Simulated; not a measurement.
Data:

Relaxed K2HgO2 (space group I4/mmm):

```xyz
5
Lattice="-1.9451 1.9451 6.9324 1.9451 -1.9451 6.9324 1.9451 1.9451 -6.9324" Properties=species:S:1:pos:R:3 pbc="T T T"
K      0.0000     0.0000     9.2823
K      0.0000     0.0000     4.5826
Hg     0.0000     0.0000     0.0000
O      0.0000     0.0000    11.9033
O      0.0000     0.0000     1.9616
```

Scan: atom 5 (O, nearest neighbour Hg at 1.962 Å; its periodic images, 3.9 Å or more away, move with it) is displaced along Cartesian z, direction (0.000, 0.000, 1.000) in Cartesian axes, by s. The other atoms stay.

Level of theory: PBEsol (plane waves to 420 eV, PAW, scalar-relativistic). k mesh 10×10×10 (Γ-centred), Fermi-Dirac smearing 0.05 eV. E stands for the smeared free energy. K2HgO2 was relaxed with its symmetry unable to fall. Spin-orbit coupling is left out, though Hg is heavy. The zero of ΔE is the undisplaced structure.

The scan covers s from -0.200 to 0.200 Å in 11 points.

Problem. Is this a single well or a double well?

Solution. A single well with its minimum at or next to zero displacement.

Problem. Is the energy the same for displacements of ±0.200 Å, and if not, which side lies higher?

Solution. Not even: the negative side lies higher at ±0.200 Å. With its periodic images moving along, the atom's site symmetry in this cell is 4mm.

Problem. What is the energy change at s = 0.200 Å?

Solution. 312 meV/cell.

Problem. What force acts on the atom along the line at s = -0.200 Å?

Solution. 6.99 eV/Å.

Problem. What is the force constant k = d²E/ds² of this move at s = 0?

Solution. 20.9 eV/Å².

(For displaced atoms, the force is minus the slope of the energy, and its curvature is a force constant, which sets phonon frequencies.)
